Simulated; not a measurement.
MgAl3N3O:
```xyz
8
Lattice="5.0449 0.0000 0.0000 0.0000 3.1542 0.0000 -0.0114 0.0000 5.4960" Properties=species:S:1:pos:R:3 pbc="T T T"
Mg     2.4673     0.0000     1.8366
Al     0.0728     1.5771     0.8476
O      4.5631     0.0000     1.8374
N      1.8691     1.5771     0.8306
Al     2.4455     1.5771     4.5927
Al     0.0292     0.0000     3.7256
N      4.3916     1.5771     4.5669
N      1.8740     0.0000     3.7465
```

Relaxed with PBEsol. Independent-particle spectrum: no excitons, no local fields, no scissors shift; 0.1 eV broadening; ε₁ of the summed bands alone.

**Question.** Tabulate the dielectric function from the unnamed program at the PBEsol level (PAW).

**Answer.** 

```csv
E (eV),ε₁ xx,ε₂ xx,ε₁ yy,ε₂ yy,ε₁ zz,ε₂ zz
0.0,4.65,0.00,4.34,0.00,4.34,0.00
0.5,4.67,0.00,4.36,0.00,4.36,0.00
1.0,4.74,0.00,4.43,0.00,4.41,0.00
1.5,4.85,0.00,4.56,0.00,4.52,0.00
2.0,5.04,0.00,4.77,0.28,4.75,0.01
2.5,5.37,0.03,4.70,0.37,4.87,0.40
3.0,5.98,0.56,4.82,0.40,4.83,0.47
3.5,5.80,0.99,4.90,0.44,4.91,0.43
4.0,5.89,1.07,5.15,0.42,5.26,0.38
4.5,6.47,1.30,5.67,0.61,5.81,0.65
5.0,6.93,1.81,6.07,0.83,6.28,1.10
5.5,8.40,3.72,7.37,1.36,7.12,1.84
6.0,6.45,5.81,7.68,3.37,8.27,3.02
6.5,4.55,6.43,7.18,5.08,6.14,6.59
7.0,3.44,6.15,5.62,6.50,3.70,5.39
7.5,2.07,6.07,3.17,6.22,4.50,4.55
8.0,0.77,4.31,1.56,5.73,1.79,7.33
8.5,2.41,4.26,1.94,4.79,0.82,4.71
9.0,1.27,4.20,1.09,4.25,1.35,3.69
9.5,2.05,4.44,2.25,4.25,2.30,3.53
10.0,0.37,4.44,1.25,4.47,1.95,5.18
10.5,0.41,3.24,0.73,3.50,1.03,3.91
11.0,1.50,3.84,1.65,4.16,1.09,4.11
11.5,0.67,4.44,0.88,4.22,1.48,4.53
12.0,-0.49,3.92,0.96,4.60,0.10,4.79
```

With all bands, ε∞ without local fields is 4.76 (xx), 4.45 (yy), 4.45 (zz). DFPT, with local fields, gives 4.53 (xx), 4.29 (yy), 4.24 (zz).

Space group Pm. The start of the workflow was typed in or built on a structure type; neither database checked (COD, Materials Project) lists it. Whether it is the stable phase at ambient conditions was not checked. Symmetry was held in the PBEsol relaxation; whether a distortion lowers the energy is not shown.

Potentials: the earlier of the program's two PAW sets. The files were generated under PBE; for other functionals the program regenerates the frozen cores, and for LDA and PBEsol the local potential too.
